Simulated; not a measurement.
## SiS₃: competing structures

Theory: DFT PBE, scalar-relativistic, plane waves, PAW. Settings: cutoff 420 eV, Γ-centred meshes spaced at most about 0.3 Å⁻¹, and about 0.25 Å⁻¹ or finer for metals (2π included), Gaussian smearing. No spin polarisation.

The zero of energy is the elements' standard structures at the same level; no fitted shifts are applied.

Temperature and zero-point effects are left out. The comparison covers the computed candidates alone. Weakly bound directions are ill-defined at this level, which has no dispersion term (P6_3/mmc, I4/mmm, P-6m2), and this can change margins and order among such cells. The reference form of S is held partly by dispersion forces, which this level lacks.

Invented guesses were relaxed alike, and ends that match in structure were merged. ΔE counts from the first row. Coordination counts S atoms around Si (those within 1.25 times the shortest such distance or 1.15 times the sum of covalent radii, 1.27 where that leaves under three; a plus sign parts nearer from farther groups; the shortest distance is added where it exceeds 1.18 times the sum of covalent radii). The ends were matched against large subsets of the Crystallography Open Database and the Materials Project, so a missing match doesn't prove that a structure is unreported.

```csv
#,reached from,type and space group,atoms,Å³/atom,coordination,ΔE (meV/atom),gap on mesh (eV),in databases
1,AlF3 type (R-3c),R-3c (No. 167),8,17.1,Si 6,0,0.00,no match
2,EuAu3 type (P6_3/mmc),P6_3/mmc (No. 194),8,19.0,Si 6,96,0.00,no match
3,random cell,Cmmm (No. 65),4,17.1,Si 4,125,0.00,no match
4,Sb3Au type (Im-3m),Im-3m (No. 229),4,17.2,Si 6 from 2.6 Å,245,0.00,no match
5,TiAl3 (D0_22) type (I4/mmm),I4/mmm (No. 139),4,19.3,Si 4,287,0.00,no match
6,ReO3 type (Pm-3m),"ReO3, Pm-3m (No. 221)",4,23.4,Si 6,364,0.00,no match
7,random cell,P-6m2 (No. 187),4,29.7,Si 3,409,0.00,no match
8,TaW3 type (Fm-3m),"BiF3 (D0_3), Fm-3m (No. 225)",4,15.5,Si 8+6 from 2.7 Å,672,0.00,no match
9,A15 type (Pm-3n),Pm-3n (No. 223),8,16.1,Si 12 from 2.8 Å,724,0.00,no match
10,random cell,Pm-3m (No. 221),4,16.4,Si 12 from 2.9 Å,858,0.00,no match
```

The lowest: Space group R-3c (No. 167), trigonal, a = 5.845 Å, c = 13.896 Å. Around Si lie 6 S at 2.32 Å; S has 2 Si at 2.32 Å. Its energy over the elements is +0.10 eV/atom. The separate elements lie lower, so it is unstable against them. An observed structure of this formula, if there is one, may be missing.

```xyz
8
Lattice="2.9223 1.6872 4.6319 -2.9223 1.6872 4.6319 0.0000 -3.3744 4.6319" Properties=species:S:1:pos:R:3 pbc="T T T"
Si    0.0000    0.0000    6.9479
Si    0.0000    0.0000    0.0000
S    -1.0910   -1.6872    5.7899
S     2.0067   -0.1013    5.7899
S    -0.9156    1.7885    5.7899
S     1.0910    1.6872    8.1059
S    -2.0067    0.1013    8.1059
S     0.9156   -1.7885    8.1059
```

The second: Space group P6_3/mmc (No. 194), hexagonal, a = 7.439 Å, c = 3.177 Å. Si has 6 S at 2.34 Å; S is surrounded by 2 Si at 2.34 Å. Counting S atoms around Si, the first and the second both have Si 6. Cells relaxed within their symmetry can be saddle points. Some structure types and database cells were kept out of the candidates from the start, so a known form may be missing.
